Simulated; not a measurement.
Computed sliding energy of a bilayer: TiSe2 (CdI2 type)

Interlayer sliding in a free bilayer taken from bulk TiSe₂ (CdI2 type): the upper half of the atoms below is shifted in the plane.

```yaml
crystal:
  lattice:
    - [3.48104, 0.00000, 0.00000]
    - [1.74052, 3.01467, 0.00000]
    - [0.00000, 0.00000, 23.97983]
  atoms:
    - { symbol: Se, position: [0.33333, 0.33333, 0.31093] }
    - { symbol: Ti, position: [0.00000, 0.00000, 0.37639] }
    - { symbol: Se, position: [0.66667, 0.66667, 0.44114] }
    - { symbol: Se, position: [0.33333, 0.33333, 0.55886] }
    - { symbol: Ti, position: [0.00000, 0.00000, 0.62361] }
    - { symbol: Se, position: [0.66667, 0.66667, 0.68907] }
```

In-plane vectors a = (3.481, 0.000) Å, b = (1.741, 3.015) Å, area 10.49 Å². The shift is s times the vector a (length 3.481 Å), so s = 1 restores the start. Atoms relax along the normal only. γ = [E(shift) − E(0)] / area.

The numbers are results of PBE-D3(BJ) (plane waves to 420 eV, PAW, scalar-relativistic), not measurements. k mesh 15×15×1 (Γ-centred), Fermi-Dirac smearing 0.05 eV. E is the zero-smearing estimate. Forces were relaxed to 0.02 eV/Å only, which leaves the soft interlayer gap uncertain by some hundredths of an Å. TiSe2 is run without spin polarisation. TiSe2 was relaxed with its symmetry unable to fall. The zero of γ is zero shift.

```json
[
 {"shift (Å)": "0.000", "γ (mJ/m²)": "0", "gap between the layers (Å)": "2.82"},
 {"shift (Å)": "0.290", "γ (mJ/m²)": "14", "gap between the layers (Å)": "2.86"},
 {"shift (Å)": "0.580", "γ (mJ/m²)": "48", "gap between the layers (Å)": "2.94"},
 {"shift (Å)": "0.870", "γ (mJ/m²)": "85", "gap between the layers (Å)": "3.07"},
 {"shift (Å)": "1.160", "γ (mJ/m²)": "113", "gap between the layers (Å)": "3.16"},
 {"shift (Å)": "1.450", "γ (mJ/m²)": "130", "gap between the layers (Å)": "3.22"},
 {"shift (Å)": "1.741", "γ (mJ/m²)": "136", "gap between the layers (Å)": "3.24"},
 {"shift (Å)": "2.031", "γ (mJ/m²)": "130", "gap between the layers (Å)": "3.22"},
 {"shift (Å)": "2.321", "γ (mJ/m²)": "113", "gap between the layers (Å)": "3.16"},
 {"shift (Å)": "2.611", "γ (mJ/m²)": "85", "gap between the layers (Å)": "3.07"},
 {"shift (Å)": "2.901", "γ (mJ/m²)": "48", "gap between the layers (Å)": "2.94"},
 {"shift (Å)": "3.191", "γ (mJ/m²)": "14", "gap between the layers (Å)": "2.86"}
]
```

Read from the data:

| Item | Value |
|---|---|
| Highest computed γ on the line | 136 mJ/m² |
| Position of the highest point | s = 0.500 |
| Local minima between the ends | no computed point is one |
| Steepest slope dγ/d(shift) before the first maximum (spline) | 1.3 GPa |
| Stacking at the highest point | no atom directly above another |
| Stacking at the lowest point | s = 0.000, Se above Se, Ti above Ti |
| Rise of the interlayer gap from the lowest to the highest point | 0.4 Å |

The 12 points together took around 80 core-minutes (rough).

(The slope of γ gives the shear force per area between the displaced halves; near zero shift its curvature is an elastic stiffness.)
